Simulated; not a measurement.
ZnO:
```yaml
crystal:
  lattice:
    - [0.00000, 2.13239, 2.13239]
    - [2.13239, 0.00000, 2.13239]
    - [2.13239, 2.13239, 0.00000]
  atoms:
    - { symbol: O, position: [0.00000, 0.00000, 0.00000] }
    - { symbol: Zn, position: [0.50000, 0.50000, 0.50000] }
```

Relaxed with PBEsol. Special points in fractions of this cell's reciprocal vectors: Γ (0.000, 0.000, 0.000); X (0.500, 0.000, 0.500); U (0.625, 0.250, 0.625); K (0.375, 0.375, 0.750); L (0.500, 0.500, 0.500); W (0.500, 0.250, 0.750).

Question: List the band energies nearest the valence-band maximum at these points for the unnamed program at the PBEsol level (PAW).

Answer: In eV from the valence-band maximum; about four levels below and three above (degenerate sets whole), none deeper than 8.9 eV; … stands for higher levels left out; points with the same levels are listed once.

```tsv
k	below	above
Γ	-4.69 -4.69 -1.43 -1.43 -1.43	…
X	-4.36 -4.36 -4.03 -2.89 -2.89	…
U	-4.43 -3.73 -3.16 -1.49	…
L	-4.48 -4.48 -3.65 0.00 0.00	…
W	-4.14 -3.49 -3.49 -2.17	…
```

Space group Fm-3m (rock salt). This is a known high-pressure phase of the composition, computed here at zero pressure and temperature. The cell was relaxed with PBEsol under the symmetry of its start; phonons on a q-mesh show no instability. The volume moved by 16 % from the start of the relaxation.

Potentials: the later of the program's two PAW sets.
